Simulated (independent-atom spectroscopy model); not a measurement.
# X-ray reflectivity of Ag / MgF₂ / ZnO / CaF₂ / GaAs

Calculated: specular X-ray reflectivity by Parratt recursion with Névot-Croce roughness and Henke factors; no beam divergence or background; θ is the grazing angle of incidence, not 2θ. Photon energy 8047.8 eV; layers from the top.

```
layer  density (g/cm³)  thickness (nm)  roughness of its top (nm)
   Ag            10.27            44.2                       0.83
 MgF₂              2.8            7.54                       0.69
  ZnO             5.13            12.8                       0.95
 CaF₂             3.11            9.79                       0.52
 GaAs             5.32       substrate                       0.64
```

(θ (°), log₁₀ R): (0.060, -0.01), (0.070, -0.01), (0.080, -0.02), (0.090, -0.02), (0.100, -0.02), (0.110, -0.02), (0.120, -0.02), (0.130, -0.03), (0.140, -0.03), (0.150, -0.03), (0.160, -0.03), (0.170, -0.04), (0.180, -0.04), (0.190, -0.04), (0.200, -0.04), (0.210, -0.05), (0.220, -0.05), (0.230, -0.05), (0.240, -0.06), (0.250, -0.06), (0.260, -0.06), (0.270, -0.07), (0.280, -0.07), (0.290, -0.07), (0.300, -0.08), (0.310, -0.08), (0.320, -0.09), (0.330, -0.10), (0.340, -0.10), (0.350, -0.11), (0.360, -0.12), (0.370, -0.13), (0.380, -0.15), (0.390, -0.16), (0.400, -0.19), (0.410, -0.22), (0.420, -0.27), (0.430, -0.34), (0.440, -0.44), (0.450, -0.54)

The reflectivity stays below one half from 0.43° on. Away from its ends the grid shows no minima deeper than 0.02 in log₁₀ R, and log₁₀ R is -0.5 at 0.45°.
